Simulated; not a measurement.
**Na3CuO2: a ladder of calculations**

Cell of run 1: a Materials Project structure (computed, not necessarily an observed phase), taken as it stands.

```cif
data_Na3CuO2
_symmetry_space_group_name_H-M 'P4_2/mnm'
_symmetry_Int_Tables_number 136
_cell_length_a 9.3636
_cell_length_b 9.3636
_cell_length_c 4.5301
_cell_angle_alpha 90.000
_cell_angle_beta 90.000
_cell_angle_gamma 90.000
loop_
_atom_site_label
_atom_site_type_symbol
_atom_site_symmetry_multiplicity
_atom_site_Wyckoff_symbol
_atom_site_fract_x
_atom_site_fract_y
_atom_site_fract_z
Na1 Na 8 i 0.6526 0.9783 0.5000
Na3 Na 4 g 0.8529 0.1471 0.0000
Cu Cu 4 f 0.1717 0.1717 0.0000
O O 8 i 0.3033 0.0332 0.0000
```

One atom of each set is listed.

All runs are DFT with the program (plane waves and PAW, scalar-relativistic unless spin–orbit coupling is named, Γ-centred meshes, Fermi–Dirac smearing where given) in this cell.

Run 1: PBE, atoms as given; 420 eV, 3×3×5 k-points, smearing 0.02 eV.
Run 2: r2SCAN, atoms as given; 500 eV, 3×3×5 k-points, smearing 0.02 eV.
Run 3: PBE, atoms as given; 350 eV, 3×3×5 k-points, smearing 0.02 eV; this cutoff lies below the one recommended for these PAW files.

Problem. What does each run give, and what moves the gradients most?

Solution. 

```
run  Na1 V_zz (η)  Na3 V_zz (η)   Cu V_zz (η)   O V_zz (η)
  1  -1.93 (0.77)  -4.25 (0.09)  -7.32 (0.11)  5.30 (0.11)
  2  -2.02 (0.74)  -4.40 (0.07)  -9.20 (0.09)  5.37 (0.09)
  3  -1.94 (0.77)  -4.24 (0.09)  -7.36 (0.11)  5.25 (0.11)
```

V_zz in 10²¹ V/m². Against run 1, the gradient tensors on these sites move by at most 1.88 in run 2 (Cu), 0.06 in run 3 (O). Taken one at a time, the functional (r2SCAN with its higher cutoff) moves the tensors on these sites by up to 1.88 (largest principal value of the change, on Cu), the cutoff by 0.06 (O).

Semilocal functionals underestimate gradients at Cu(I) with two or three neighbours, in Cu₂O by a fifth to nearly a half.

Run times: 3 timed runs behind this (inputs of 24 atoms) took 47 s to 2 min of wall time each, on one thread of Arm Neoverse V2. Launch command: `dft run input.yaml --threads 1 --pin off --max-ram 2560MiB --backend cpu --events-out ev --progress --plain --runs-dir out`. The hosts were shared, so the times are rough. The program was a development build.
